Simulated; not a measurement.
LiI (rock salt, Fm-3m) under volume change, the unnamed program at the PBE level (PAW), scaled uniformly.

```json
[
 {"V (Å³/atom)": "24.811", "E − E(relaxed) (meV/atom)": "16.2", "P (GPa)": "2.30", "gap on the k-mesh (eV)": "4.38"},
 {"V (Å³/atom)": "25.629", "E − E(relaxed) (meV/atom)": "6.8", "P (GPa)": "1.41", "gap on the k-mesh (eV)": "4.38"},
 {"V (Å³/atom)": "26.447", "E − E(relaxed) (meV/atom)": "1.6", "P (GPa)": "0.65", "gap on the k-mesh (eV)": "4.37"},
 {"V (Å³/atom)": "27.265", "E − E(relaxed) (meV/atom)": "0.0", "P (GPa)": "0.00", "gap on the k-mesh (eV)": "4.25"},
 {"V (Å³/atom)": "28.083", "E − E(relaxed) (meV/atom)": "1.4", "P (GPa)": "-0.55", "gap on the k-mesh (eV)": "4.14"},
 {"V (Å³/atom)": "28.901", "E − E(relaxed) (meV/atom)": "5.4", "P (GPa)": "-1.01", "gap on the k-mesh (eV)": "4.04"},
 {"V (Å³/atom)": "29.719", "E − E(relaxed) (meV/atom)": "11.6", "P (GPa)": "-1.41", "gap on the k-mesh (eV)": "3.94"}
]
```

What does a third-order Birch–Murnaghan fit give for V₀, B₀ and B′?

V₀ = 27.27 Å³/atom, B₀ = 19.8 GPa, B′ = 4.5.

Read from the table: does one pressure coefficient describe the gap on this k-mesh?

No. The gap rises steadily from 3.94 eV at -1.41 GPa to 4.25 eV at zero pressure and 4.37 eV at 0.65 GPa, then stays almost flat, at 4.38 eV up to 2.30 GPa. A straight line through all the points would understate the slope near equilibrium.

The PBE relaxation kept the symmetry of its start; phonons on a q-mesh show no instability. Spin–orbit coupling is left out wherever it is not named.

Potentials: the later of the program's two PAW sets.
